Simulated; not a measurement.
A starting guess for GaNi3C:

```xyz
5
Lattice="3.8467 0.0000 0.0000 0.0000 3.8467 0.0000 0.0000 0.0000 3.8467" Properties=species:S:1:pos:R:3 pbc="T T T"
Ga     0.0000     0.0000     0.0000
C      1.9233     1.9233     1.9233
Ni     0.0000     1.9233     1.9233
Ni     1.9233     1.9233     0.0000
Ni     1.9233     0.0000     1.9233
```

Spin-polarised; directions of the starting spins, atom by atom: 0 0 ↑ ↑ ↑.

**Question.** What pressure does plane-wave PAW PBEsol find here?

**Answer.** -16.1 GPa.

**Question.** Cell and atoms are relaxed under the start's symmetry. What changes?

**Answer.** The volume shrinks by 8.5 % and the energy changes by -53 meV/atom; space group Pm-3m. Structure at the end of this first relaxation, on a coarse k-mesh:
```xyz
5
Lattice="3.7340 0.0000 0.0000 0.0000 3.7340 0.0000 0.0000 0.0000 3.7340" Properties=species:S:1:pos:R:3 pbc="T T T"
Ga     0.0000     0.0000     0.0000
C      1.8670     1.8670     1.8670
Ni     0.0000     1.8670     1.8670
Ni     1.8670     1.8670     0.0000
Ni     1.8670     0.0000     1.8670
```

A made-up cell: these elements were put on the sites of a structure type; the Crystallography Open Database copy checked does not list it. Whether it is the stable phase at ambient conditions was not checked. The PBEsol relaxation kept the symmetry of its start; its stability against distortions is not shown here. The workflow began spin-polarised and lost its moments.

Potentials: the later of the program's two PAW sets.
